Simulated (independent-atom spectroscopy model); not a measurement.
# X-ray reflectivity of BaTiO₃ / GaN

Model calculation of the specular X-ray reflectivity by Parratt recursion with Névot-Croce roughness and Henke factors; no beam divergence or background; θ is the grazing angle of incidence, not 2θ. Photon energy 10000 eV; layers from the top.

```tsv
layer	density (g/cm³)	thickness (nm)	roughness of its top (nm)
BaTiO₃	5.39	22.8	0.58
GaN	6.15	substrate	0.63
```

```
θ (°)  log₁₀ R
 0.08    -0.02
 0.11    -0.03
 0.14    -0.04
 0.17    -0.06
  0.2    -0.08
 0.23    -0.13
 0.26    -0.50
 0.29    -0.83
 0.32    -1.31
 0.35    -1.55
 0.38    -1.64
 0.41    -1.85
 0.44    -2.14
 0.47    -2.26
  0.5    -2.29
 0.53    -2.41
 0.56    -2.63
 0.59    -2.81
 0.62    -2.84
 0.65    -2.87
 0.68    -3.00
 0.71    -3.19
 0.74    -3.32
 0.77    -3.32
  0.8    -3.35
 0.83    -3.48
 0.86    -3.66
 0.89    -3.76
 0.92    -3.76
 0.95    -3.78
 0.98    -3.90
 1.01    -4.08
 1.04    -4.17
 1.07    -4.17
  1.1    -4.19
 1.13    -4.30
 1.16    -4.47
 1.19    -4.57
 1.22    -4.56
 1.25    -4.58
 1.28    -4.68
 1.31    -4.85
 1.34    -4.95
 1.37    -4.95
  1.4    -4.97
 1.43    -5.06
 1.46    -5.22
 1.49    -5.33
 1.52    -5.35
 1.55    -5.35
 1.58    -5.44
 1.61    -5.59
 1.64    -5.72
 1.67    -5.74
  1.7    -5.75
 1.73    -5.82
 1.76    -5.97
 1.79    -6.10
 1.82    -6.14
 1.85    -6.15
```

The reflectivity stays below one half from 0.26° on. Away from its ends the grid shows no minima deeper than 0.02 in log₁₀ R, and log₁₀ R is -6.1 at 1.85°.
